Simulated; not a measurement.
## Formation energy of AcP3 in the AuCu3-type structure

Computed with an electronic-structure code (plane waves, PAW, 600 eV cutoff): PBEsol, scalar-relativistic, no spin polarisation, Γ-centred 8×8×8 mesh, 0.05 eV Gaussian smearing; PAW files: the program's generated set soft_2.

The structure was built from a prototype; whether the compound forms in it isn't claimed.

It takes space group Pm-3m (No. 221, cubic). Conventional cell: a = 4.316 Å, b = 4.316 Å, c = 4.316 Å, α = 90.00°, β = 90.00°, γ = 90.00°. Around Ac (site symmetry m-3m) lie 12 P at 3.05 Å. P (site symmetry 4/mmm) is surrounded by 4 Ac at 3.05 Å and 8 P at 3.05 Å. (Neighbours are counted to 15 % beyond the shortest distance.)

The elements were computed in their standard states with the same datasets, cutoff and functional (metals past bismuth relaxed, though not below 94.5 % of their measured volumes, the rest of the way estimated from pressure and bulk modulus). Total energies depend on the potentials used, so only differences within one code and one set of settings carry meaning.

Energy of the relaxed cell (4 atoms, smearing extrapolated to zero): -18080.101 eV. Elements, in eV/atom: Ac -15858.377, P -740.037.

What is the formation energy?

[-18080.101 − (1 × -15858.377 + 3 × -740.037)] / 4 = -0.40 eV/atom, or -39 kJ per mole of atoms.

The value is for 0 K, without zero-point energy. A negative value shows stability against the elements alone, not against other compounds or structures.

A formal count (Ac³⁺, P³⁻) falls 6 electrons a formula unit short of closing the anions' shells, so the anion bands keep holes, which fits the metal found.

For elements this heavy, spin–orbit coupling would shift levels and gaps; it isn't included here.

Timing: 5 of the runs behind this (PBEsol single point; inputs of 4 atoms) took 2.1 to 9.5 s of wall time each (median 2.2 s), on 4 threads of Arm Neoverse V2. Launch command: `dft run input.yaml --threads 4 --pin off --max-ram 4096MiB --backend cpu --events-out ev --progress --plain --runs-dir out`. The hosts were shared, so the times are rough. The program was a development build.
